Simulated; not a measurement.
Given:

K2Sn2O3:
```
CELL_PARAMETERS angstrom
     -4.15585     4.15585     4.15585
      4.15585    -4.15585     4.15585
      4.15585     4.15585    -4.15585
ATOMIC_POSITIONS crystal
  K  0.02057 0.50000 0.00000
  K  0.00000 0.02057 0.50000
  K  0.47943 0.47943 0.47943
  K  0.50000 0.00000 0.02057
  Sn 0.00573 0.00573 0.00573
  Sn 0.50000 0.00000 0.49427
  Sn 0.49427 0.50000 0.00000
  Sn 0.00000 0.49427 0.50000
  O  0.97705 0.25000 0.22705
  O  0.52295 0.75000 0.27295
  O  0.22705 0.97705 0.25000
  O  0.27295 0.52295 0.75000
  O  0.25000 0.22705 0.97705
  O  0.75000 0.27295 0.52295
```

This is the PBEsol-relaxed structure.

**Question.** All from PBEsol (plane waves, PAW), unless another level is named. Give the HSE06 gap on the PBEsol cell.

**Answer.** 1.76 eV.

**Question.** And the band gap?

**Answer.** 1.07 eV (indirect).

**Question.** Next, the conduction-band minimum?

**Answer.** on the Γ–H line, 83 % of the way from Γ (6 equivalent valleys).

Space group I2_13. The workflow started from a Materials Project entry (that database holds measured and hypothetical structures alike); the Crystallography Open Database copy checked does not list it. COD files the formula under space group No. 166. Its standing as an ambient phase is unchecked. The PBEsol relaxation kept the symmetry of its start; whether a distortion lowers the energy is not shown. Scalar-relativistic: spin–orbit coupling is off unless named, which matters more the heavier the elements.

Potentials: the later of the program's two PAW sets.
